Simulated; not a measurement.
AlZnNO in space group P3m1 (No. 156; Al on 1b, Zn on 1c, O on 1b, N on 1c) under volume change, the unnamed program at the PBE level (PAW), shape and atoms relaxed at each volume.

| V (Å³/atom) | E − E(relaxed) (meV/atom) | P (GPa) | gap on the k-mesh (eV) |
|---|---|---|---|
| 10.290 | 54.3 | 18.56 | 2.65 |
| 10.629 | 22.9 | 11.39 | 2.49 |
| 10.968 | 5.4 | 5.25 | 2.34 |
| 11.307 | 0.0 | 0.00 | 2.19 |
| 11.646 | 4.9 | -4.49 | 2.05 |
| 11.986 | 18.5 | -8.32 | 1.91 |
| 12.325 | 39.7 | -11.60 | 1.78 |

Q: What does a third-order Birch–Murnaghan fit give for V₀, B₀ and B′?

A: V₀ = 11.31 Å³/atom, B₀ = 161 GPa, B′ = 4.2.

Q: How does the gap respond to pressure near equilibrium?

A: dE_g/d ln V ≈ -4.8 eV, so dE_g/dP = −(dE_g/d ln V)/B₀ ≈ 30 meV/GPa (for the gap sampled on this mesh).

The start of the workflow was typed in or built on a structure type; neither database checked (COD, Materials Project) lists it. Whether it is the stable phase at ambient conditions was not checked. Symmetry was held in the PBE relaxation; its stability against distortions is not shown here.

Potentials: the earlier of the program's two PAW sets.
